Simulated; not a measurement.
## Calculated with an electronic-structure code: LuZn₂Ge₂, settings compared

Input:

```yaml
crystal:
  lattice:
    - [0.0, 4.160549, 0.0]
    - [4.160549, 0.0, 0.0]
    - [2.080275, 2.080275, -5.361278]
  atoms:
    - { symbol: Ge, position: [0.386, 0.386, 0.228] }
    - { symbol: Ge, position: [0.614, 0.614, 0.772] }
    - { symbol: Lu, position: [0.0, 0.0, 0.0] }
    - { symbol: Zn, position: [0.75, 0.25, 0.5] }
    - { symbol: Zn, position: [0.25, 0.75, 0.5] }
  symmetry: { tolerance: 0.0003 }
kpoints:
  mp_grid: { grid: [5, 5, 5], shift: [0, 0, 0] }
magnetization:
  spin_polarized: false
scf:
  occupations: { method: fermi_dirac }
hamiltonian:
  pseudopotentials: { kind: paw }
  xc: r2scan
basis:
  ecutwfc: 500
output:
  forces: true
  stress: true
  eigenvalues: true
  write_density: true
  write_potential: true
  elf: true
  volumetric_format: npy
```

Run with:

```bash
dft run input.yaml --threads 1 --pin off --max-ram 2560MiB --backend cpu --events-out ev --progress --plain --runs-dir out
```

Origin of the cell: a known structure type with other elements, at an estimated volume, so it need not be a known compound.

The smearing width isn't typed, so it takes its default of 0.1 eV.

Output of this run (shortened):

```
Pseudopotentials: kind: paw
Pseudopotential: Ge, paw, valence charge 14, recommended cutoff 500 eV (meta_gga), Ge.paw
Pseudopotential: Lu, paw, valence charge 25, recommended cutoff 500 eV (meta_gga), Lu.paw
Pseudopotential: Zn, paw, valence charge 12, recommended cutoff 500 eV (meta_gga), Zn.paw
Functional definition: r2SCAN
  exchange = r2scan_x(k0 = k0, k1 = k1, a1 = a1)
  correlation = r2scan_c
Crystal: 5 atoms, lattice volume = 92.805 Å³
Basis set: ecut = 500 eV, 2371 PW (Γ), exchange–correlation on 128×128×180 points (64 copies of the dense FFT grid, shifted against one another)
Bands: 47, of which v1, the nominal top of the filled ones, is band 39 counted from 1 (38 counted from 0)
Symmetry: 16 space group operations
[… 11 lines left out …]
Initial density: superposition of atomic densities (neutral atoms: chi_scale 0, normalization atom), corrected by the library's trained network
Functional: x = r2scan, c = r2scan; τ floored in thin density (d = 2e-4 eV/Å³)
SCF iter   1: F=—  HF=-30002.072769 eV  Δρ=1.58e-2  dr2=1.22e-1  dr2_τ=1.39e-2
SCF iter   2: F=—  HF=-30002.054945 eV  Δρ=4.45e-3  dr2=1.62e-2  dr2_τ=2.95e-3  defer=10
SCF iter   3: F=—  HF=-30002.047277 eV  Δρ=3.90e-3  dr2=1.17e-2  dr2_τ=1.80e-4  defer=10
SCF iter   4: F=—  HF=-30002.047287 eV  Δρ=2.17e-3  dr2=4.69e-3  dr2_τ=1.45e-4  defer=9
SCF iter   5: F=—  HF=-30002.046036 eV  Δρ=7.47e-4  dr2=6.80e-4  dr2_τ=1.44e-5  defer=9
SCF iter   6: F=—  HF=-30002.046208 eV  Δρ=3.12e-4  dr2=2.10e-4  dr2_τ=4.32e-6  defer=9
SCF iter   7: F=—  HF=-30002.046217 eV  Δρ=1.67e-4  dr2=3.85e-5  dr2_τ=4.76e-7  defer=9
SCF iter   8: F=—  HF=-30002.046236 eV  Δρ=6.00e-5  dr2=5.16e-6  dr2_τ=5.86e-8  defer=9
SCF iter   9: F=—  HF=-30002.046240 eV  Δρ=2.76e-5  dr2=1.50e-6  dr2_τ=1.02e-8  defer=9
SCF iter  10: F=-30002.046241 eV  HF=-30002.046241 eV  Δρ=8.84e-6  dr2=7.65e-8  dr2_τ=1.13e-9
SCF 1 converged in 10 iterations: F = -30002.046241 eV  dr2 = 7.65e-8
SCF converged after 10 iterations
Free energy (F): -30002.046241 eV
Harris-Foulkes:  -30002.046241 eV  (|F-HF|=3.09e-8)
Internal energy: -30002.000405 eV  (E = F + TS)
E sigma→0 (E₀):  -30002.023323 eV
Entropy (-TS):   -0.045836 eV (-9.167 meV/atom)
Fermi energy:    13.035815 eV
--- Per-component energies (eV) ---
  E_band       = -134.832933
  E_kinetic    = 901.674440
  E_local      = -14020.685353  (includes V_loc(G=0)·N_el)
  E_nonlocal   = 2638.459905
  E_hartree    = 5974.669465
  E_xc         = -602.585081
  E_vxc        = -538.739602  (∫ρ·V_xc dr)
  E_paw        = -15143.931978  (= ΣΔE_a)
  E_vpaw       = -1095.033351  (= ΣTr[D̂ρ^β])
  E_aug_tail   = -0.000075  (compensation charges beyond the density's cutoff)
  E_vtau       = 30.148350  (kinetic-family band-sum trace: ∫τ·v_τ [+ j·A + Jᵃ·Aᵃ] dr)
  E_ewald      = -9747.742482
  E_core_change = -1.859246  (= ΣΔE_core)
  E_smearing   = -0.045836  (= −TS)
  Σ components = -30002.046241   (vs F -30002.046241, Δ=0.00e0)
--- Forces (eV/Å), atoms counted from 1 ---
  atom   1  Ge    -0.000000    -0.000000     0.064443
  atom   2  Ge     0.000000     0.000000    -0.064443
  atom   3  Lu     0.000000    -0.000000     0.000000
  atom   4  Zn     0.000000    -0.000000    -0.000000
  atom   5  Zn    -0.000000     0.000000     0.000000
  max |Σ_I F_I| component: 1.73e-18 eV/Å
--- Stress (GPa, compression-positive) ---
       -3.731403       0.000000      -0.000000
        0.000000      -3.731403      -0.000000
       -0.000000      -0.000000       1.487760
  P = ⅓ Tr σ = -1.9917 GPa (-19.917 kbar)
```

The same input was run again with these changes:

1. `scf.convergence.dr2_threshold` default → 1.0e-06
2. `hamiltonian.xc` r2scan → pbesol
3. `hamiltonian.xc` r2scan → revpbe; `scf.mixing.preconditioner` default → local_kerker; `kpoints.mp_grid.grid` [5, 5, 5] → [6, 6, 6]
4. `crystal.atoms[0].symbol` Ge → ge; `scf.max_iter` default → 60

```csv
run,end,SCF iterations,P (GPa),max force component (eV/Å),moment (μB),ΔE(σ→0) (meV/atom)
base,converged,10,-1.99,0.064,–,0
1,converged,10,-1.99,0.064,–,0.00
2,converged,10,-3.04,0.045,–,–
3,converged,8,2.99,0.035,–,–
4,input refused,0,–,–,–,–
```

Energies are compared only where functional, datasets, charge and starting cell are the same.

Caveats of the base run: no moments, though an odd count or open d shells may carry them; no spin-orbit coupling, though heavy elements are present; the k mesh is coarse if the cell is a metal.

Run 1: the SCF threshold is loose for forces.
Run 3: forces of this functional can be a tenth off on datasets made under PBE.

The base run took 17 s on 1 thread of Arm Neoverse V2, on a shared host, peak memory 0.6 GiB, from the program's own first density.
